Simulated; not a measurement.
# CmBi, relaxed from a wurtzite start to space group P6_3/mmc (read at 0.02 Å)

Level of theory: DFT, PBE+U (U_eff = 4 eV on Cm 5f), scalar-relativistic, collinear spin; plane waves to 420 eV with PAW datasets, 6×6×6 k-mesh, Gaussian smearing of 0.05 eV. The datasets are the program's generated set soft_2.

```
Cm Bi
1.0
     5.51082    0.00000    0.00000
    -2.75541    4.77251    0.00000
     0.00000    0.00000    6.41566
Cm Bi
2 2
Direct
  0.66667 0.33333 0.06277
  0.33333 0.66667 0.56277
  0.66667 0.33333 0.56243
  0.33333 0.66667 0.06243
```

This is a trial structure: such lanthanide and actinide compounds mostly take the rock-salt structure.

The geometry is fixed. Moments are started on Cm in several ways. Signs follow the order of those atoms. q is the propagation vector of an order in a doubled cell, in units of this cell's reciprocal vectors; doubled cells take an equivalent mesh or are counted from a ferromagnetic run in the same cell, unless said otherwise. Energies count from the first row, the state in which the cell was relaxed.

The starts:
- ferromagnetic
- no spin polarisation
- antiferromagnetic in the cell, signs +-
- antiparallel, q = (0, 0, 1/2), signs ++--
- antiparallel, q = (0, 1/2, 0), signs ++--
- antiparallel, q = (0, 1/2, 1/2), signs ++--

Question: Which start ends lowest?

Answer: Lowest: antiparallel, q = (0, 1/2, 1/2), signs ++--, though «antiparallel, q = (0, 1/2, 0), signs ++--» lies within 0.6 meV/atom, too near to part.

```
                                      start  largest typed moment (μB)  ΔE (meV/atom)  gap on the mesh (eV)  P (GPa)  final spin moments (μB)
                              ferromagnetic                      7.64*            0.0                 metal      0.0        Cm 6.94; Bi -0.10
                       no spin polarisation                       0.00         3174.7                 metal      1.6                     none
    antiferromagnetic in the cell, signs +-                      7.00*            0.3                 metal      0.0           Cm 6.97, -6.97
  antiparallel, q = (0, 0, 1/2), signs ++--                      7.00*           -1.6                 metal      0.0           Cm 6.97, -6.97
  antiparallel, q = (0, 1/2, 0), signs ++--                      7.00*           -5.2                 metal      0.0           Cm 6.99, -6.99
antiparallel, q = (0, 1/2, 1/2), signs ++--                      7.00*           -5.8                 metal      0.1           Cm 7.00, -7.00
```

A star marks runs that didn't start from the typed moments alone: they went on from the state of an earlier run.

The program warned that a state may lie lower still than the lowest row, perhaps of another order.

The program noted a lower state or an instability beside: antiferromagnetic in the cell, signs +-; antiparallel, q = (0, 0, 1/2), signs ++--. The lower rows of the table may be what it saw.

The row without spin polarisation prices the pairing of the open shell's electrons, in one of several fillings that the shell can take under U, not a magnetic ordering energy.

Only orders that fit these small cells were tried, so the real crystal's order may be another.

Hund's first rule gives Cm³⁺ with 7 f electrons 7 unpaired spins, a spin moment of 7 μB; the run has 7.00 μB on Cm (atomic spheres) and 7.05 f electrons on orthogonalised orbitals. The moment is close to the ion's, so in this run the shell is localised and nearly fully polarised.

Spin–orbit coupling, which matters for such heavy elements, is left out. Site moments are of spin, integrated over atomic spheres.

A lower state of the open shells can't be excluded.

Wall time of the runs, where recorded: PBE+U single point (6 runs, 4 to 8 atoms), 29 s to 2.5 min each; PBE+U fixed-volume relaxation (4 atoms), 84 s. They ran on 2 threads (processor not recorded). This isn't a like-for-like benchmark. The program was a development build.
